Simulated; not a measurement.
CoW:
```xyz
2
Lattice="0.0000 2.4099 2.4099 2.4099 0.0000 2.4099 2.4099 2.4099 0.0000" Properties=species:S:1:pos:R:3 pbc="T T T"
Co     0.0000     0.0000     0.0000
W      2.4099     2.4099     2.4099
```

Relaxed with PBEsol. Special points in fractions of this cell's reciprocal vectors: Γ (0.000, 0.000, 0.000); X (0.500, 0.000, 0.500); U (0.625, 0.250, 0.625); K (0.375, 0.375, 0.750); L (0.500, 0.500, 0.500); W (0.500, 0.250, 0.750).

### Question
List the band energies nearest the Fermi level at these points for DFT-PBEsol with PAW potentials.

### Answer
In eV from the Fermi level; about four levels below and three above (degenerate sets whole), none deeper than 8.9 eV; points with the same levels are listed once.

| k | below | above |
|---|---|---|
| Γ | -4.52 -4.52 -4.23 -4.23 -4.23 | 1.74 1.74 1.74 |
| X | -3.19 -1.51 -1.51 -1.20 | 1.44 1.88 1.88 |
| U | -3.13 -3.12 -1.76 -0.50 | 0.29 0.85 1.53 |
| L | -2.02 -2.02 -1.68 -1.68 -0.36 | 1.23 1.23 2.99 |
| W | -3.53 -1.86 -1.50 -1.43 | 0.18 0.18 1.86 |

Space group Fm-3m (rock salt). The start of the workflow was typed in or built on a structure type; neither database checked (COD, Materials Project) lists it. Whether it is the stable phase at ambient conditions was not checked. The PBEsol relaxation kept the symmetry of its start. At this level the phase is mechanically unstable. The workflow began spin-polarised and lost its moments. Its formation energy is positive at this level, so the cell may be metastable or incomplete. Scalar-relativistic: spin–orbit coupling is off unless named, which matters more the heavier the elements.

Potentials: the earlier of the program's two PAW sets. The files were generated under PBE; for other functionals the program regenerates the frozen cores, and for LDA and PBEsol the local potential too.
